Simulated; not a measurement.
75As nuclear quadrupole resonance in As₂O₃

Cell: a computed structure from the Materials Project (it need not be an observed phase), atoms as given.

```cif
data_As2O3
_symmetry_space_group_name_H-M 'Fd-3m:1'
_symmetry_Int_Tables_number 227
_cell_length_a 11.1472
_cell_length_b 11.1472
_cell_length_c 11.1472
_cell_angle_alpha 90.000
_cell_angle_beta 90.000
_cell_angle_gamma 90.000
loop_
_atom_site_label
_atom_site_type_symbol
_atom_site_symmetry_multiplicity
_atom_site_Wyckoff_symbol
_atom_site_fract_x
_atom_site_fract_y
_atom_site_fract_z
As As 32 e 0.3529 0.3529 0.8529
O O 48 f 0.2500 0.4237 0.7500
```

One atom of each set is listed; the run and its k-mesh use a cell of 20 atoms with edges of 7.88, 7.88, 7.88 Å.

Method: Kohn–Sham DFT, PBE, plane waves and PAW, scalar-relativistic, 420 eV cutoff, Γ-centred 4×4×4 k-points, Fermi–Dirac smearing 0.02 eV.

75As: I = 3/2, Q = 311.0 mb (year-2017 value). Static lattice, zero field.

(1) At which frequencies do the 75As NQR lines lie?

Results:

(1) For I = 3/2 there is one line, ν = (|C_Q|/2)(1 + η²/3)^½.

```json
{"site": "As", "atoms": "8", "V_zz (10²¹ V/m²)": "-27.0", "C_Q (MHz)": "-203", "η": "0.00", "line frequencies (MHz)": "101.7"}
```

An axis of threefold or higher order runs through As, so V_zz lies along it and η is zero.

The largest force is 0.5 eV/Å, so the atoms aren't at the calculated equilibrium and relaxing them would move these values.

Hardware: 1 thread of Intel Xeon Platinum 8375C CPU @ 2.90GHz (Ice Lake) (x86_64; 32 cores open to the job, memory cap 2.5 GiB, no GPU), a shared host with a load of 0.3 a core. Wall time 23 s, CPU time 22 s, peak memory 0.8 GiB.
